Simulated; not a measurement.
Br (molecular I2 type), relaxed and computed with several functionals (plane waves, PAW).

| functional | a (Å) | c (Å) | V (Å³/atom) | gap (eV) |
|---|---|---|---|---|
| r²SCAN+D4 | 6.907 | 8.703 | 31.58 | 1.65 |
| PBE | 8.717 | 8.709 | 40.52 | 1.36 |
| PBEsol | 7.198 | 8.532 | 30.86 | 1.19 |
| LDA | 6.653 | 8.413 | 27.46 | 1.05 |
| r²SCAN | … | … | … | … |
| PBE+D3(BJ) | 6.986 | 8.574 | 31.06 | 1.31 |

Question: Complete the blanks.

Answer: 
- r²SCAN, a (Å): 7.109
- r²SCAN, c (Å): 8.760
- r²SCAN, V (Å³/atom): 33.05
- r²SCAN, gap (eV): 1.66

Relaxed far from the usual cell of the phase: Br, molecular I2 type with PBE; Br, molecular I2 type with LDA. Gas or liquid at ambient conditions: Br, molecular I2 type. Weakly bound layers, chains or molecules computed without a dispersion correction, so cells and soft constants are ill determined: Br, molecular I2 type with PBE; Br, molecular I2 type with PBEsol; Br, molecular I2 type with LDA; Br, molecular I2 type with r²SCAN. All cells were relaxed under the symmetry of their starts (and spin orders); stability against distortions was not tested throughout. Scalar-relativistic: spin–orbit coupling is off unless named, which matters more the heavier the elements.

Potentials: the earlier of the program's two PAW sets. The files were generated under PBE; for other functionals the program regenerates the frozen cores, and for LDA and PBEsol the local potential too.

The program is a plane-wave DFT code.
